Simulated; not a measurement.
A run. Input:

Input:
```yaml
crystal:
  lattice:
    - [9.797642289, 0.0, 0.0]
    - [0.0, 3.2350744676, 0.0]
    - [0.0, 0.0, 10.6858349608]
  atoms:
    - { symbol: Hf, position: [0.0696068165, 0.75, 0.8748634214] }
    - { symbol: Hf, position: [0.9303931835, 0.25, 0.1251365786] }
    - { symbol: Hf, position: [0.4303931835, 0.25, 0.3748634214] }
    - { symbol: Hf, position: [0.5696068165, 0.75, 0.6251365786] }
    - { symbol: Hf, position: [0.1061891338, 0.75, 0.406754171] }
    - { symbol: Hf, position: [0.8938108662, 0.25, 0.593245829] }
    - { symbol: Hf, position: [0.3938108662, 0.25, 0.906754171] }
    - { symbol: Hf, position: [0.6061891338, 0.75, 0.093245829] }
    - { symbol: Hf, position: [0.2269493613, 0.75, 0.1459604353] }
    - { symbol: Hf, position: [0.7730506387, 0.25, 0.8540395647] }
    - { symbol: Hf, position: [0.2730506387, 0.25, 0.6459604353] }
    - { symbol: Hf, position: [0.7269493613, 0.75, 0.3540395647] }
    - { symbol: N, position: [0.0089430178, 0.75, 0.2246254516] }
    - { symbol: N, position: [0.9910569822, 0.25, 0.7753745484] }
    - { symbol: N, position: [0.4910569822, 0.25, 0.7246254516] }
    - { symbol: N, position: [0.5089430178, 0.75, 0.2753745484] }
    - { symbol: N, position: [0.1033426911, 0.25, 0.5295670754] }
    - { symbol: N, position: [0.8966573089, 0.75, 0.4704329246] }
    - { symbol: N, position: [0.3966573089, 0.75, 0.0295670754] }
    - { symbol: N, position: [0.6033426911, 0.25, 0.9704329246] }
    - { symbol: N, position: [0.1414745066, 0.25, 0.0175168798] }
    - { symbol: N, position: [0.8585254934, 0.75, 0.9824831202] }
    - { symbol: N, position: [0.3585254934, 0.75, 0.5175168798] }
    - { symbol: N, position: [0.6414745066, 0.25, 0.4824831202] }
    - { symbol: N, position: [0.2389166845, 0.25, 0.2847622777] }
    - { symbol: N, position: [0.7610833155, 0.75, 0.7152377223] }
    - { symbol: N, position: [0.2610833155, 0.75, 0.7847622777] }
    - { symbol: N, position: [0.7389166845, 0.25, 0.2152377223] }
kpoints:
  mp_grid: { grid: [3, 9, 3] }
hamiltonian:
  xc: r2scan
  pseudopotentials: { kind: paw }
scf:
  occupations: { method: gaussian, width: 0.01 }
relax:
  f_tol: 0.01
  max_steps: 60
  cell: { stress_tol: 0.015 }
output: { eigenvalues: true }
```

Output (shortened):

```
Pseudopotential: Hf, paw, valence charge 26
Pseudopotential: N, paw, valence charge 5
Functional definition: r2SCAN
Crystal: 28 atoms, lattice volume = 338.699 Å³
Basis set: ecut = 500 eV, 8559 PW (Γ), exchange–correlation on 288×96×320 points (64 copies of the dense FFT grid, shifted against one another)
Bands: 236, of which v1, the nominal top of the filled ones, is band 196 counted from 1 (195 counted from 0)
Symmetry: 8 space group operations
Space group: Pnma (ITA 62), of the structure as read, at distance tolerance 7.0e-5 Å
k-points: 20 of 81
SCF 1 converged in 10 iterations: F = -195006.191122 eV  dr2 = 1.13e-8
relax step   1: F+E_penalty+E_count = -195006.19112235 eV  Δ(F+E_penalty+E_count) = +0.000e0 eV  max|allowed force component| = 1.142e-2 eV/Å  Δτ_max = 0.0000 Å  P = +0.002 GPa  Ω = 338.699 Å³  (10 SCF iters, dr2 threshold 1.00e-7 eV, accepted)
Crystal: 28 atoms, lattice volume = 338.712 Å³
SCF 2 converged in 6 iterations: F = -195006.191081 eV  dr2 = 7.07e-9
relax step   2: F+E_penalty+E_count = -195006.19108095 eV  Δ(F+E_penalty+E_count) = +4.140e-5 eV  max|allowed force component| = 1.426e-2 eV/Å  Δτ_max = 0.0020 Å  P = -0.005 GPa  Ω = 338.712 Å³  energy of the carried Pulay correction = -3.419e-6 eV  (6 SCF …
Crystal: 28 atoms, lattice volume = 338.704 Å³
SCF 3 converged in 8 iterations: F = -195006.191188 eV  dr2 = 2.01e-11
relax step   3: F+E_penalty+E_count = -195006.19118843 eV  Δ(F+E_penalty+E_count) = -6.608e-5 eV  max|allowed force component| = 4.050e-3 eV/Å  Δτ_max = 0.0009 Å  P = -0.002 GPa  Ω = 338.704 Å³  energy of the carried Pulay correction = -1.203e-6 eV  (8 SCF iters, accepted)
Crystal: 28 atoms, lattice volume = 338.704 Å³
SCF 4 converged in 4 iterations: F = -195006.191189 eV  dr2 = 2.54e-12
relax step   4: F+E_penalty+E_count = -195006.19118883 eV  Δ(F+E_penalty+E_count) = -3.992e-7 eV  max|allowed force component| = 4.050e-3 eV/Å  Δτ_max = 0.0000 Å  P = -0.002 GPa  Ω = 338.704 Å³  stress off target by 1.01e-2 GPa  SCF on the basis re-selected …
SCF converged after 4 iterations
Stability not checked: this state was not tested for a lower state beside it, because too few of the mixer's solves of this state at the end of the SCF gave a …
Free energy (F): -195006.191189 eV
Harris-Foulkes:  -195006.191189 eV  (|F-HF|=1.75e-10)
Internal energy: -195006.191189 eV  (E = F + TS)
E sigma→0 (E₀):  -195006.191189 eV
Fermi energy:    18.788053 eV
--- Per-component energies (eV) ---
  E_band       = 679.853023
  E_kinetic    = 7181.193112
  E_local      = -64406.534188  (includes V_loc(G=0)·N_el)
  E_nonlocal   = -14248.465928
  E_hartree    = 30024.618842
  E_xc         = -4370.382105
  E_vxc        = -4889.709347  (∫ρ·V_xc dr)
  E_paw        = -85486.690176  (= ΣΔE_a)
  E_vpaw       = 16745.191929  (= ΣTr[D̂ρ^β])
  E_aug_tail   = 0.000268  (compensation charges beyond the density's cutoff)
  E_vtau       = 248.939417  (kinetic-family band-sum trace: ∫τ·v_τ [+ j·A + Jᵃ·Aᵃ] dr)
  E_ewald      = -63703.316241
  E_core_change = 3.385229  (= ΣΔE_core)
  E_smearing   =  0.000000  (= −TS)
  E_closure    = 0.000000  (closes the sum)
  Σ components = -195006.191189   (vs F -195006.191189, Δ=0.00e0)
--- Forces (eV/Å), atoms counted from 1 ---
  atom   1  Hf    -0.00106462     0.00000000     0.00252158
  atom   2  Hf     0.00106462     0.00000000    -0.00252158
  atom   3  Hf     0.00106462     0.00000000     0.00252158
  atom   4  Hf    -0.00106462     0.00000000    -0.00252158
  atom   5  Hf    -0.00251961     0.00000000    -0.00016720
  atom   6  Hf     0.00251961     0.00000000     0.00016720
  atom   7  Hf     0.00251961     0.00000000    -0.00016720
  atom   8  Hf    -0.00251961     0.00000000     0.00016720
  atom   9  Hf     0.00404619     0.00000000     0.00237777
  atom  10  Hf    -0.00404619     0.00000000    -0.00237777
  atom  11  Hf    -0.00404619     0.00000000     0.00237777
  atom  12  Hf     0.00404619     0.00000000    -0.00237777
  atom  13  N     -0.00179363     0.00000000     0.00404962
  atom  14  N      0.00179363     0.00000000    -0.00404962
  atom  15  N      0.00179363     0.00000000     0.00404962
  atom  16  N     -0.00179363     0.00000000    -0.00404962
  atom  17  N      0.00140299     0.00000000    -0.00038482
  atom  18  N     -0.00140299     0.00000000     0.00038482
  atom  19  N     -0.00140299     0.00000000    -0.00038482
  atom  20  N      0.00140299     0.00000000     0.00038482
  atom  21  N     -0.00190559     0.00000000    -0.00092761
  atom  22  N      0.00190559     0.00000000     0.00092761
  atom  23  N      0.00190559     0.00000000    -0.00092761
  atom  24  N     -0.00190559     0.00000000     0.00092761
  atom  25  N     -0.00257252     0.00000000    -0.00151746
  atom  26  N      0.00257252     0.00000000     0.00151746
  atom  27  N      0.00257252     0.00000000    -0.00151746
  atom  28  N     -0.00257252     0.00000000     0.00151746
  max |Σ_I F_I| component: 2.82e-18 eV/Å
--- Stress (GPa, compression-positive) ---
       -0.006409       0.000000       0.000000
        0.000000       0.009635       0.000000
        0.000000       0.000000      -0.010100
  P = ⅓ Tr σ = -0.0023 GPa (-0.023 kbar)
--- Band table (eV; the first three rows and the last of 20) ---
  k-point 0: bands = ["-45.0847", "-45.0840", "-45.0833", "-45.0833", "-44.9160", "-44.9149", "-44.9010", "-44.9001", "-44.7576", "-44.7572", "-44.7493", "-44.7491", "-13.4830", "-13.3890", "-13.3720", "-13.3563", "-13.3215", "-13.3186", "-13.2434", …
  k-point 1: bands = ["-45.0844", "-45.0838", "-45.0837", "-45.0834", "-44.9158", "-44.9152", "-44.9007", "-44.9003", "-44.7575", "-44.7573", "-44.7492", "-44.7492", "-13.4526", "-13.3993", "-13.3773", "-13.3509", "-13.3298", "-13.3002", "-13.2984", …
  k-point 2: bands = ["-45.0826", "-45.0819", "-45.0812", "-45.0812", "-44.9134", "-44.9123", "-44.8992", "-44.8985", "-44.7552", "-44.7549", "-44.7473", "-44.7472", "-13.4681", "-13.3756", "-13.3577", "-13.3415", "-13.3098", "-13.3089", "-13.2438", …
  k-point 19: bands = ["-45.0668", "-45.0667", "-45.0667", "-45.0666", "-44.8916", "-44.8916", "-44.8890", "-44.8890", "-44.7362", "-44.7362", "-44.7347", "-44.7347", "-13.4237", "-13.4215", "-13.4035", "-13.4016", "-13.3652", "-13.3587", "-13.3458", …
--- Relaxed structure (3 steps of the walk, 2 accepted, 1 SCFs on fresh bases) ---
  F+E_penalty+E_count = -195006.19118883 eV   max|allowed force component| = 4.050e-3 eV/Å   (the final SCF, on the basis selected at the relaxed cell)
  cell:  # Å, volume = 338.7036 Å³
    - [9.797281999292272, 0.0, 0.0]
    - [0.0, 3.2348782630057773, 0.0]
    - [0.0, 0.0, 10.687011438069934]
  atoms:
    - { symbol: Hf, position: [0.06962512941809733, 0.75, 0.8749423885488564] }
    - { symbol: Hf, position: [0.9303748705819026, 0.25, 0.12505761145114352] }
    - { symbol: Hf, position: [0.43037487058190255, 0.25, 0.3749423885488565] }
    - { symbol: Hf, position: [0.5696251294180973, 0.75, 0.6250576114511436] }
    - { symbol: Hf, position: [0.10615929716156897, 0.75, 0.40670791305144804] }
    - { symbol: Hf, position: [0.893840702838431, 0.25, 0.593292086948552] }
    - { symbol: Hf, position: [0.39384070283843103, 0.25, 0.9067079130514482] }
    - { symbol: Hf, position: [0.6061592971615689, 0.75, 0.093292086948552] }
    - { symbol: Hf, position: [0.22701033396051395, 0.75, 0.14598915675491778] }
    - { symbol: Hf, position: [0.772989666039486, 0.25, 0.8540108432450823] }
    - { symbol: Hf, position: [0.27298966603948605, 0.25, 0.6459891567549177] }
    - { symbol: Hf, position: [0.727010333960514, 0.75, 0.3540108432450822] }
    - { symbol: N, position: [0.008882398253080391, 0.75, 0.22457498720506827] }
    - { symbol: N, position: [0.9911176017469197, 0.25, 0.7754250127949318] }
    - { symbol: N, position: [0.4911176017469195, 0.25, 0.7245749872050683] }
    - { symbol: N, position: [0.5088823982530803, 0.75, 0.2754250127949317] }
    - { symbol: N, position: [0.10333344372519253, 0.25, 0.5295272467010366] }
    - { symbol: N, position: [0.8966665562748073, 0.75, 0.47047275329896354] }
    - { symbol: N, position: [0.39666655627480746, 0.75, 0.029527246701036517] }
    - { symbol: N, position: [0.6033334437251925, 0.25, 0.9704727532989635] }
    - { symbol: N, position: [0.14146072176232075, 0.25, 0.017555397623569537] }
    - { symbol: N, position: [0.858539278237679, 0.75, 0.9824446023764304] }
    - { symbol: N, position: [0.35853927823767917, 0.75, 0.5175553976235696] }
    - { symbol: N, position: [0.6414607217623208, 0.25, 0.48244460237643055] }
    - { symbol: N, position: [0.2389751415312466, 0.25, 0.2847693112540228] }
    - { symbol: N, position: [0.7610248584687533, 0.75, 0.7152306887459773] }
    - { symbol: N, position: [0.2610248584687534, 0.75, 0.7847693112540228] }
    - { symbol: N, position: [0.7389751415312465, 0.25, 0.21523068874597723] }
```

Cost: roughly 6 core-minutes on shared cores.

The workflow started from a Materials Project entry (that database holds measured and hypothetical structures alike); the Crystallography Open Database copy checked does not list it. COD files the formula under space group No. 220, so this cell is another polymorph or a model. Whether it is the stable phase at ambient conditions was not checked. The r²SCAN relaxation kept the symmetry of its start; its stability against distortions is not shown here. The run is not spin-polarised. Scalar-relativistic: spin–orbit coupling is off unless named, which matters more the heavier the elements.

Potentials: the later of the program's two PAW sets.

The program is a plane-wave DFT code.
